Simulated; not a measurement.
Task: Each is relaxed and computed with r²SCAN in a plane-wave PAW code. Which is the only one with a gap?
A. CaZn2Ge2, I4/mmm (Ge on 4e, Ca on 2a, Zn on 4d)
B. SrZn2Ge2, I4/mmm (Sr on 2a, Zn on 4d, Ge on 4e)
C. ZnS, P6_3mc (Pearson symbol hP16)
D. EuZn2Sb2, P-3m1 (Eu on 1a, Zn on 2d, Sb on 2d)

Result: C, ZnS, P6_3mc (Pearson symbol hP16). ZnS: gap 2.72 eV (direct); SrZn2Ge2: metal; EuZn2Sb2: metal; CaZn2Ge2: metal. The 4f shell is in the valence, and the state reached may lie above the lowest one. Spin orders computed, not proven ground states: EuZn2Sb2, P-3m1 (Eu on 1a, Zn on 2d, Sb on 2d) ferromagnetic. Not the usual ambient phase: ZnS, P6_3mc (Pearson symbol hP16). Standing as an ambient phase not checked: SrZn2Ge2, I4/mmm (Sr on 2a, Zn on 4d, Ge on 4e); EuZn2Sb2, P-3m1 (Eu on 1a, Zn on 2d, Sb on 2d); CaZn2Ge2, I4/mmm (Ge on 4e, Ca on 2a, Zn on 4d). All cells were relaxed under the symmetry of their starts (and spin orders); stability against distortions was not tested throughout. No Hubbard U is applied. Scalar-relativistic: spin–orbit coupling is off unless named, which matters more the heavier the elements.

Potentials: the later of the program's two PAW sets.
